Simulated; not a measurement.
Ca3AsN (anti-perovskite, Pm-3m) at seven volumes, PBE (plane waves, PAW), scaled uniformly. One row is withheld.

```json
[
 {"V (Å³/atom)": "19.667", "P (GPa)": "6.95", "gap on the k-mesh (eV)": "0.57"},
 {"V (Å³/atom)": "20.316", "P (GPa)": "4.27", "gap on the k-mesh (eV)": "0.63"},
 {"V (Å³/atom)": "20.964", "P (GPa)": "1.97", "gap on the k-mesh (eV)": "0.68"},
 {"V (Å³/atom)": "21.612", "P (GPa)": "0.00", "gap on the k-mesh (eV)": "0.73"},
 {"V (Å³/atom)": "22.261", "P (GPa)": "-1.68", "gap on the k-mesh (eV)": "0.77"},
 {"V (Å³/atom)": "22.909", "P (GPa)": "-3.13", "gap on the k-mesh (eV)": "0.80"},
 {"V (Å³/atom)": "23.558", "P (GPa)": "?", "gap on the k-mesh (eV)": "?"}
]
```

Fit the shown pressures and predict the withheld one.

P = (3/2)B₀(x^(7/2) − x^(5/2))[1 + (3/4)(B′ − 4)(x − 1)] with x = (V₀/V)^(2/3). Least squares on the six rows gives V₀ = 21.614 Å³/atom, B₀ = 60.6 GPa, B′ = 4.12. At V = 23.558, x = 0.9442 and P = -4.37 GPa. The run itself gave -4.38 GPa.

Do the same for the gap.

A parabola in y = ln(V/V₀) gives E_g = 0.73 + (1.4)y + (-3)y² eV; at y = 0.0861 that is 0.83 eV. The run gave 0.76 eV, so one smooth curve does not hold; the edges may move to other bands or points.

The first step of the workflow began from a Materials Project structure, measured or hypothetical; the Crystallography Open Database copy checked does not list it. COD files the formula under space group No. 62, so this cell is another polymorph or a model. Its standing as an ambient phase is unchecked. The cell was relaxed with PBE under the symmetry of its start; its stability against distortions is not shown here. Spin–orbit coupling is left out wherever it is not named.

Potentials: the later of the program's two PAW sets.
